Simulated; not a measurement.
Trial structures of CaC2

CaC2 was placed in 7 structures, taken from a database of computed structures, borrowed from other compounds or built from prototypes, and relaxed with PBEsol and then r2SCAN+rVV10 in a plane-wave code, symmetry kept. Energies are static, from a final single point; gaps are the least over its mesh and special points. Computed values for non-magnetic cells; some structures come from databases, others from prototypes and may be hypothetical.

```tsv
start	ends in	volume (Å³/atom)	energy, r2SCAN+rVV10 (meV/atom)	gap, r2SCAN+rVV10 (eV)	shaken (PBEsol)
database cell Immm (3 atoms)	Immm	16.16	8	2.72	returns (6 atoms)
ZrS2 type (No. 164)	P-3m1	9.33	779	metal	returns (6 atoms)
MoS2 type (No. 187)	P-6m2	16.91	274	2.36	falls 147 meV
MgF2 type (No. 58)	Immm	16.16	8	2.70	returns (6 atoms)
CaF2 type (No. 225)	Fm-3m	14.88	2678	metal	falls 2451 meV
database cell C2/m (6 atoms)	C2/m	15.95	0	2.55	returns (6 atoms)
SiO2 type (No. 122)	Fd-3m	10.70	2055	metal	falls 1872 meV
```
Energies count from the lowest cell; the last column tells what a randomly displaced small cell does when relaxed without symmetry, which tests only the distortions that fit it.

Of the symmetric cells the lowest is the one started from database cell C2/m (6 atoms), which ends in C2/m (No. 12), 8 meV an atom below the next (database cell Immm (3 atoms)). With PBEsol alone and the shaken cells counted, the lowest of the cells computed is the shaken one from SiO2 type (No. 122) (C2/m), about 45 meV an atom below the lowest symmetric cell, that from database cell C2/m (6 atoms). Other structures, not tried here, could lie lower.

The start from MgF2 type (No. 58) relaxes into the same structure as database cell Immm (3 atoms). The falls are PBEsol's, in meV an atom on the shaken cell's own mesh; a cell that falls isn't a minimum, and its place in the table may change once it distorts.

The cells in order of energy (the first three):
- database cell C2/m (6 atoms): C2/m, 15.95 Å³ an atom. Ca is surrounded by 9 C at 2.56–2.90 Å; C is surrounded by 1 C at 1.25 Å and 4 Ca at 2.59–2.76 Å; C is surrounded by 1 C at 1.25 Å and 5 Ca at 2.56–2.90 Å.
- database cell Immm (3 atoms): Immm, 16.16 Å³ an atom. Around Ca lie 8 C at 2.61–2.72 Å; around C lie 1 C at 1.25 Å and 4 Ca at 2.61–2.72 Å.
- MoS2 type (No. 187): P-6m2, 16.91 Å³ an atom. Ca has 6 C at 2.63 Å; C has 1 C at 1.24 Å and 3 Ca at 2.63 Å.

The lowest symmetric cell:
```
Ca C
1.0
     3.56698   -1.90131   -0.00030
     3.56698    1.90131   -0.00030
    -2.15763    0.00000    7.05558
Ca C
2 4
Cartesian
  4.0677 0.0000 5.3160
  0.9086 0.0000 1.7389
  -0.6513 0.0000 3.9831
  5.6277 0.0000 3.0719
  3.0945 0.0000 0.4096
  1.8818 0.0000 6.6454
```

Wall-clock times with 3 to 6 atoms in the input: r2SCAN+rVV10 single point (7 runs), 4.1 to 21 s each; r2SCAN+rVV10 relaxation (7 runs), 12 to 76 s each; PBEsol relaxation (14 runs), 3.4 s to 5.9 min each. They ran on 2 threads of various Arm Neoverse and Intel Xeon processors. Launch command: `dft run input.yaml --threads 2 --pin off --max-ram 2211MiB --backend cpu --events-out ev --progress --plain --runs-dir out`. The times give a sense of scale, and aren't a controlled comparison. The hosts were shared with other jobs. The program was a development build.
